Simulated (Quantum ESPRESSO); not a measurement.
## KNaSO4 (P-3m1) under strain

```
KNaO4S
1.0
    5.68383     0.00000     0.00000
   -2.84191     4.92234     0.00000
    0.00000     0.00000     7.25957
K Na S O
2 2 2 8
Cartesian
  0.00000   3.28156   4.82253
  2.84191   1.64078   2.43704
  0.00000   0.00000   3.62979
  0.00000   0.00000   0.00000
  0.00000   3.28156   1.56415
  2.84191   1.64078   5.69542
  2.84191   3.05080   5.16446
  0.00000   1.87154   2.09511
  1.62080   0.93577   5.16446
  1.22111   3.98657   2.09511
  4.06303   0.93577   5.16446
 -1.22112   3.98657   2.09511
  2.84191   1.64078   7.15910
  0.00000   3.28156   0.10047
```
Geometry: a computed entry of the Materials Project; it was not checked against measured cells. It is KNaSO4 in P-3m1; whether this form has been observed was not checked. Stability against distortions was not tested. Forces on the atoms reach 0.19 eV/Å at this level.

Isotropic strain: all lattice vectors are scaled together, so the volume changes by about three times as much; fractional positions kept.

Method: field gradients by the PAW reconstruction of the field gradient on a scalar-relativistic PBE ground state (a modified build of Quantum ESPRESSO, JTH datasets), 30 Ha, k-mesh 5×5×3 through Γ. Values are those of the named site's first atom. Cores are frozen. Against all-electron runs on small test molecules, this scheme's |Vzz| missed by +10 % on K, −3 % on S, −2 to +6 % on O. Na had no test against all-electron runs. Static lattice: thermal averaging is not included.

| lattice scale factor | Vzz K (a.u.) | Vzz Na1 (a.u.) | Vzz Na2 (a.u.) | Vzz S (a.u.) | Vzz O1 (a.u.) |
|---|---|---|---|---|---|
| 0.98 | -0.045 | -0.040 | -0.047 | -0.226 | 1.293 |
| 1 | -0.036 | -0.034 | -0.039 | -0.208 | 1.418 |
| 1.02 | -0.028 | -0.028 | -0.031 | -0.190 | 1.540 |
